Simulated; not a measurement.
KCr$_{3}$O$_{8}$:
```yaml
crystal:
  lattice:
    - [4.30766, 2.70676, 0.00000]
    - [-4.30766, 2.70676, 0.00000]
    - [-0.55190, 0.00000, 7.60608]
  atoms:
    - { symbol: K, position: [0.00000, 0.00000, 0.00000] }
    - { symbol: Cr, position: [0.00000, 0.00000, 0.50000] }
    - { symbol: Cr, position: [0.36802, 0.63198, 0.70459] }
    - { symbol: Cr, position: [0.63198, 0.36802, 0.29541] }
    - { symbol: O, position: [0.21680, 0.78320, 0.55989] }
    - { symbol: O, position: [0.78320, 0.21680, 0.44011] }
    - { symbol: O, position: [0.68487, 0.31513, 0.09859] }
    - { symbol: O, position: [0.31513, 0.68487, 0.90141] }
    - { symbol: O, position: [0.77912, 0.72916, 0.32266] }
    - { symbol: O, position: [0.22088, 0.27084, 0.67734] }
    - { symbol: O, position: [0.72916, 0.77912, 0.67734] }
    - { symbol: O, position: [0.27084, 0.22088, 0.32266] }
```
The run is spin-polarised.

This is the PBEsol-relaxed structure. x, y and z are the axes in which the lattice vectors are written.

Task: All from PBEsol in a plane-wave PAW code, unless another level is named. Predict the Born charges (a third of the trace).

Result: K +1.38, Cr +3.09 to +3.88, O -1.95 to -1.02 e.

Task: Give the static dielectric constant ε0 (ions relaxed, cell fixed).

Result: 12.3 (xx), 13.2 (yy), 6.13 (zz).

Space group C2/m. The workflow started from a Materials Project entry (that database holds measured and hypothetical structures alike); the Crystallography Open Database files this formula in space group No. 12, but the cells were not matched. Whether it is the stable phase at ambient conditions was not checked. Symmetry was held in the PBEsol relaxation; of distortions, only those at the zone centre were tested. Spin order of the final state: ferromagnetic, chosen from 2 collinear starts compared on coarse meshes (ties went to the first, and starts can fall back to one state), not a proven ground state. No Hubbard U is applied.

Potentials: the earlier of the program's two PAW sets. The files were generated under PBE; for other functionals the program regenerates the frozen cores, and for LDA and PBEsol the local potential too.
